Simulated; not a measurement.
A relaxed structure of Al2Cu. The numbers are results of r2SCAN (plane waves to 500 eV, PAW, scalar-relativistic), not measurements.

```xyz
6
Lattice="-3.0033 3.0033 2.3953 3.0033 -3.0033 2.3953 3.0033 3.0033 -2.3953" Properties=species:S:1:pos:R:3 pbc="T T T"
Al     0.9552     3.9585     0.0000
Al     0.9552     2.0482     2.3953
Al     2.0482     0.9552     0.0000
Al     2.0482    -0.9552     2.3953
Cu     0.0000     0.0000     1.1976
Cu     0.0000     0.0000     3.5929
```

Determine the symmetry and give the standard cell with its independent sites.

Space group I4/mcm (No. 140); a = b = 6.007 Å, c = 4.791 Å, α = β = γ = 90.00°

| atom | site | symmetry | x | y | z |
|---|---|---|---|---|---|
| Al | 8h | m.2m | 0.1590 | 0.3410 | 0.0000 |
| Cu | 4a | 422 | 0.0000 | 0.0000 | 0.2500 |

This is the AFLOW prototype A2B_tI12_140_h_a (C16, as in Al2Cu).

Give the shortest distances between elements (the closest pairs, up to four, under 3.6 Å).

Cu–Cu 2.40 Å; Al–Cu 2.56 Å; Al–Al 2.70 Å.

```yaml
volume_per_atom: 14.40 Å³
band_gap: zero (metallic)
Density of states at the Fermi level: about 0.34 states/eV/atom (0.05 eV Fermi–Dirac broadening, 12×12×12 k-mesh)
```

No spin polarisation in the result.

The run could not lose the symmetry of its start.
